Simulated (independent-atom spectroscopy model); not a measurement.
B: photoelectron survey

Material: B, density 2.452 g/cm³ (from a cell in the Crystallography Open Database). Peak areas are calculated for a homogeneous solid (computed cross sections, dipole angular factors, TPP-2M paths, tabulated binding energies of the elements, no chemical shifts). The TPP-2M gap parameter is set to 0, which shortens the paths if the solid is an insulator. Listed are full shells bound by more than 14 eV, with kinetic energy above 150 eV and area above 1 % of the strongest (a doublet is listed only if both partners pass the cuts on binding and kinetic energy, and then whole if its stronger partner passes 1 %); Auger lines and the 2s levels of N, O and F are left out, and shallow levels are bands in real solids.

Conditions: photon energy 1486.7 eV, 90° between source and analyser.

| binding energy (eV) | assignment | relative intensity |
| --- | --- | --- |
| 188.0 | B 1s | 100.0 |
